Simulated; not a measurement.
Geometry optimisation: input, command and trajectory.

```yaml
crystal:
  lattice:
    - [-1.8207623115, 1.8207623115, 4.5760807221]
    - [1.8207623115, -1.8207623115, 4.5760807221]
    - [1.8207623115, 1.8207623115, -4.5760807221]
  atoms:
    - { symbol: Zr, position: [0.0, 0.0, 0.0] }
    - { symbol: V, position: [0.5, 0.5, 0.0] }
    - { symbol: V, position: [0.75, 0.25, 0.5] }
    - { symbol: V, position: [0.25, 0.75, 0.5] }
basis:
  ecutwfc: 420
kpoints:
  mp_grid: { grid: [16, 16, 16] }
hamiltonian:
  xc: pbesol
scf:
  occupations: { method: gaussian, width: 0.1 }
output:
  forces: true
  stress: true
  eigenvalues: true
relax:
  adjacent_minimum: "off"
  f_tol: 0.01
  max_steps: 60
  cell: { stress_tol: 0.1 }
```

```bash
dft run input.yaml --threads 1 --pin off --max-ram 2560MiB --backend cpu --events-out ev --progress --plain --runs-dir out
```

Method: DFT PBEsol, scalar-relativistic, plane waves, PAW.

Of 4 frames 3 are shown, positions in Å and forces in eV/Å; the SCF threshold varies from step to step. Steps run on the plane waves of an earlier cell, with a Pulay correction in the pressure. The basis is chosen afresh for the last frame, the zero of the energies, and at times for earlier ones too; energy and pressure step there, also at an unchanged geometry.

```xyz
4
Lattice="-1.8208 1.8208 4.5761 1.8208 -1.8208 4.5761 1.8208 1.8208 -4.5761" Properties=species:S:1:pos:R:3:forces:R:3 pbc="T T T" step=1 free_energy_over_end_meV_per_atom=0.08 pressure_GPa=0.36
Zr    0.0000    0.0000    0.0000    0.0000    0.0000    0.0000
V     0.0000    0.0000    4.5761    0.0000    0.0000    0.0000
V     0.0000    1.8208    2.2880    0.0000    0.0000    0.0000
V     1.8208    0.0000    2.2880    0.0000    0.0000    0.0000
4
Lattice="-1.8213 1.8213 4.5984 1.8213 -1.8213 4.5984 1.8213 1.8213 -4.5984" Properties=species:S:1:pos:R:3:forces:R:3 pbc="T T T" step=2 free_energy_over_end_meV_per_atom=0.11 pressure_GPa=-0.48
Zr    0.0000    0.0000    0.0000    0.0000    0.0000    0.0000
V     0.0000    0.0000    4.5984    0.0000    0.0000    0.0000
V     0.0000    1.8213    2.2992    0.0000    0.0000    0.0000
V     1.8213    0.0000    2.2992    0.0000    0.0000    0.0000
4
Lattice="-1.8208 1.8208 4.5881 1.8208 -1.8208 4.5881 1.8208 1.8208 -4.5881" Properties=species:S:1:pos:R:3:forces:R:3 pbc="T T T" step=4 free_energy_over_end_meV_per_atom=0.00 pressure_GPa=-0.05
Zr    0.0000    0.0000    0.0000    0.0000    0.0000    0.0000
V     0.0000    0.0000    4.5881    0.0000    0.0000    0.0000
V     0.0000    1.8208    2.2941    0.0000    0.0000    0.0000
V     1.8208    0.0000    2.2941    0.0000    0.0000    0.0000
```

It took 2.1 min on 1 thread of Arm Neoverse V2 (shared host), peak memory 0.74 GiB.